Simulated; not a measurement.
Input:

SrMoO₄:
```cif
data_Mo2O8Sr2
_chemical_formula_sum 'Sr2 Mo2 O8'
_space_group_name_H-M_alt 'P 1'
_space_group_IT_number 1
_cell_length_a 7.06279
_cell_length_b 7.06279
_cell_length_c 7.06279
_cell_angle_alpha 135.205
_cell_angle_beta 135.205
_cell_angle_gamma 65.212
loop_
_space_group_symop_operation_xyz
  'x, y, z'
loop_
_atom_site_label
_atom_site_type_symbol
_atom_site_fract_x
_atom_site_fract_y
_atom_site_fract_z
_atom_site_occupancy
Sr1 Sr 0.00000 0.00000 0.00000 1
Sr2 Sr 0.75000 0.25000 0.50000 1
Mo1 Mo 0.50000 0.50000 0.00000 1
Mo2 Mo 0.25000 0.75000 0.50000 1
O1 O 0.02805 0.43069 0.12323 1
O2 O 0.18069 0.55746 0.90264 1
O3 O 0.30746 0.90482 0.87677 1
O4 O 0.65482 0.27805 0.09736 1
O5 O 0.72195 0.81931 0.37677 1
O6 O 0.56931 0.69254 0.59736 1
O7 O 0.44254 0.34518 0.62323 1
O8 O 0.09518 0.97195 0.40264 1
```

This is the PBEsol-relaxed structure.

**Question.** All from DFT-PBEsol with PAW potentials, unless another level is named. Predict the Young's modulus.

**Answer.** 87.0 GPa.

**Question.** And the highest zone-centre frequency (without LO–TO term)?

**Answer.** 887 cm^-1.

Space group I4_1/a. The workflow started from a Materials Project entry (that database holds measured and hypothetical structures alike); the Crystallography Open Database files this formula in space group No. 88, but the cells were not matched. Whether it is the stable phase at ambient conditions was not checked. The cell was relaxed with PBEsol under the symmetry of its start; its stability against distortions is not shown here. No spin polarisation was allowed. No Hubbard U is applied.

Potentials: the later of the program's two PAW sets.
